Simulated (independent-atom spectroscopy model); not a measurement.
# X-ray reflectivity of NbN / WS₂ / CdTe / Al₂O₃

Calculated: specular X-ray reflectivity by Parratt recursion with Névot-Croce roughness and Henke factors; no beam divergence or background; θ is the grazing angle of incidence, not 2θ. Photon energy 8047.8 eV; layers from the top.

```
layer  density (g/cm³)  thickness (nm)  roughness of its top (nm)
  NbN             8.09            27.8                       0.15
  WS₂             7.26            28.8                       0.94
 CdTe             5.33            2.46                       0.26
Al₂O₃             3.95       substrate                       0.82
```

```
θ (°)  log₁₀ R
 0.07    -0.01
 0.09    -0.01
 0.11    -0.01
 0.13    -0.02
 0.15    -0.02
 0.17    -0.02
 0.19    -0.03
 0.21    -0.03
 0.23    -0.03
 0.25    -0.04
 0.27    -0.04
 0.29    -0.05
 0.31    -0.06
 0.33    -0.07
 0.35    -0.09
 0.37    -0.13
 0.39    -0.24
 0.41    -0.59
 0.43    -0.86
 0.45    -0.84
 0.47    -0.99
 0.49    -1.38
 0.51    -1.34
 0.53    -1.50
 0.55    -1.42
 0.57    -1.44
 0.59    -1.81
 0.61    -1.88
 0.63    -1.81
 0.65    -1.99
 0.67    -1.90
 0.69    -1.85
 0.71    -2.12
 0.73    -2.34
 0.75    -2.20
 0.77    -2.27
 0.79    -2.39
 0.81    -2.25
 0.83    -2.27
 0.85    -2.53
```

The reflectivity stays below one half from 0.41° on. Away from its ends the grid shows 6 minima deeper than 0.02 in log₁₀ R, and log₁₀ R is -2.5 at 0.85°. Above the critical angle this step would barely resolve the fastest fringes.
